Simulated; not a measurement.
A starting guess for Ta2C:

```yaml
crystal:
  lattice:
    - [4.20396, 0.00000, 0.00000]
    - [0.00000, 4.20396, 0.00000]
    - [0.00000, 0.00000, 6.41459]
  atoms:
    - { symbol: Ta, position: [0.00000, 0.00000, 0.00000] }
    - { symbol: Ta, position: [0.50000, 0.50000, 0.00000] }
    - { symbol: Ta, position: [0.50000, 0.00000, 0.27000] }
    - { symbol: Ta, position: [0.00000, 0.50000, 0.73000] }
    - { symbol: C, position: [0.50000, 0.00000, 0.70000] }
    - { symbol: C, position: [0.00000, 0.50000, 0.30000] }
```

### Question
What pressure and largest force component does the unnamed program at the PBE level (PAW) find here?

### Answer
-14.7 GPa and 4.80 eV/Å.

### Question
Cell and atoms are relaxed under the start's symmetry. What changes?

### Answer
The volume shrinks by 28.4 % and the energy changes by -1370 meV/atom; space group P4/nmm. Structure at the end of this first relaxation, on a coarse k-mesh:
```yaml
crystal:
  lattice:
    - [3.52940, 0.00000, 0.00000]
    - [0.00000, 3.52940, 0.00000]
    - [0.00000, 0.00000, 6.51392]
  atoms:
    - { symbol: Ta, position: [0.00000, 0.00000, 0.00000] }
    - { symbol: Ta, position: [0.50000, 0.50000, 0.00000] }
    - { symbol: Ta, position: [0.50000, 0.00000, 0.36796] }
    - { symbol: Ta, position: [0.00000, 0.50000, 0.63204] }
    - { symbol: C, position: [0.50000, 0.00000, 0.72562] }
    - { symbol: C, position: [0.00000, 0.50000, 0.27438] }
```

The cell is a constructed one: a structure type filled with these elements; neither database checked (COD, Materials Project) lists it. COD files the formula under space group No. 164. Its standing as an ambient phase is unchecked. Symmetry was held in the PBE relaxation; its stability against distortions is not shown here. The run is not spin-polarised. Spin–orbit coupling is left out wherever it is not named.

Potentials: the later of the program's two PAW sets.
